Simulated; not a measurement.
CdO (rock salt)

```yaml
crystal:
  lattice:
    - [0.00000, 2.35307, 2.35307]
    - [2.35307, 0.00000, 2.35307]
    - [2.35307, 2.35307, 0.00000]
  atoms:
    - { symbol: O, position: [0.00000, 0.00000, 0.00000] }
    - { symbol: Cd, position: [0.50000, 0.50000, 0.50000] }
```

Equation-of-state scan: isotropic scaling of the cell above, V₀ being its volume. Symmetry pins the atoms to their sites.

These are r2SCAN (plane waves to 500 eV, PAW, scalar-relativistic) values and carry that method's errors. k mesh 12×12×12 (Γ-centred), Fermi-Dirac smearing 0.05 eV. Energies are smeared free energies. Stress and pressure are positive under compression. CdO was relaxed with its symmetry unable to fall. ΔE is measured from the relaxed starting cell.

```csv
V/V₀,P (GPa),ΔE (kJ/mol of atoms)
0.840,39.0,20.74
0.872,28.1,12.36
0.904,19.0,6.49
0.936,11.5,2.70
0.968,5.2,0.63
1.000,0.0,0.00
1.032,-4.4,0.56
1.064,-8.0,2.12
1.096,-11.0,4.51
1.128,-13.5,?
1.160,-15.5,?
```

**Question.** Fill in the missing entries.

**Answer.** 
- 1.128, ΔE (kJ/mol of atoms): 7.59
- 1.160, ΔE (kJ/mol of atoms): 11.24

(A scan under strain: stresses follow from slopes of the energy per volume, elastic moduli from its curvatures.)
